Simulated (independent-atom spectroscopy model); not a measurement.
# Electron backscattering and penetration of NbPd₃

Material: NbPd₃, density 11.48 g/cm³ (from a cell in the Crystallography Open Database). Simulated by single-scattering Monte Carlo in a thick homogeneous target (6000 tracks per energy, so values carry statistical noise): Dirac partial-wave elastic cross sections of free atoms and continuous slowing down by the Joy-Luo formula, without straggling or secondary electrons. Tracks are followed down to 3 % of the beam energy or 100 eV, whichever is larger.

Input settings:

```yaml
task: "sem"
elements: ["Nb", "Pd"]
counts: [1, 3]
density: 11.48   # g/cm^3
beam_energy: [5, 10, 20]   # keV
tilt: 70   # deg
```

Beam tilt 70° from the normal.

```csv
beam (keV),backscatter coefficient,mean exit energy / beam energy,depth holding 99 % of tracks (nm),median deposition depth (nm),radius holding 90 % of exits (nm)
5,0.62,0.81,82,18,46
10,0.63,0.83,240,57,130
20,0.64,0.85,720,180,390
```

Run: 0.79 s of CPU time on 1 thread of Intel(R) Xeon(R) Processor @ 2.60GHz (shared host), peak memory 0.87 GiB.
